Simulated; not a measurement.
A comparison from first-principles data. Phonons with long mean free paths carry much of the heat in these crystals, whether their bulk conductivity is high or low, and thin layers cut those most.

Si serves as the reference. Boundaries 50 nm apart add a scattering rate |v|/L to each mode. Flux 2 GW/m² across the layer.

Computed with a plane-wave PAW program. bulk κ: r²SCAN, phonon Boltzmann equation with three-phonon and isotope scattering, 300 K, full solution, mean over directions; bulk κ by relaxation time, film κ, the median mean free path: r²SCAN, phonon Boltzmann equation with three-phonon and isotope scattering, 300 K, relaxation-time approximation.

Runs started from generated or typed cells of the structure named: ZnS; CdSe; GaAs; Si. Spin–orbit coupling is left out unless named.

| crystal | bulk κ (W/(m·K)) | bulk κ, relaxation time (W/(m·K)) | κ at 50 nm (W/(m·K)) | median mean free path (nm) |
|---|---|---|---|---|
| ZnS (zinc blende) | 42 | 41 | 8.5 | 330 |
| CdSe (zinc blende) | 14 | 13 | 3.0 | 290 |
| GaAs (zinc blende) | 48 | 45 | 13 | 150 |
| Si (diamond type), reference | 150 | 150 | 34 | 220 |

The figures follow from the printed values by these rules: share kept = film value/bulk value, both by relaxation time; drop = flux × thickness/κ; relative value = κ_film/κ_film,ref.

### Question
Work out share kept, temperature drop and relative film κ for ZnS.

### Answer

1. share kept: 100 × 8.5/41 = 21 %
2. temperature drop: 2 GW/m² × 50 nm/8.5 = 12 K
3. relative film κ: 8.5/34 = 0.25

### Question
From the table, work out the same three figures for every row and rank the rows by relative film κ, highest first.

### Answer
The same steps for every row:

| crystal | share kept (%) | temperature drop (K) | film κ (relative) |
|---|---|---|---|
| ZnS (zinc blende) | 21 | 12 | 0.25 |
| CdSe (zinc blende) | 23 | 33 | 0.088 |
| GaAs (zinc blende) | 29 | 7.7 | 0.38 |
| Si (diamond type), reference | 23 | 2.9 | 1.00 |

By relative film κ (highest first): Si (1.00 ± 0.18), GaAs (0.38 ± 0.069), ZnS (0.25 ± 0.045), CdSe (0.088 ± 0.016). The ± follows from allowances picked for this note (film κ 15 %, 10 % for the model), carried to first order and added in quadrature, each row's own inputs moving alone; ≈ joins neighbours closer than their two ± added in quadrature. On this figure 0 of 3 candidates do clearly better than the reference.

Four-phonon, defect and interface scattering are left out, and supercells and meshes follow a common rule, not a convergence test for each crystal. The rows are a sample and no shortlist: familiar crystals first, some related and some not, whatever their agreement with measurement; tables with many equal figures were not kept. As a rule kept out of such tables: 4f compounds, open-shell compounds run without a Hubbard term, cells found unstable in the tests at hand, cells close to a higher symmetry, and runs set to a pressure or over 12 % in volume from the crystal's fullest run.
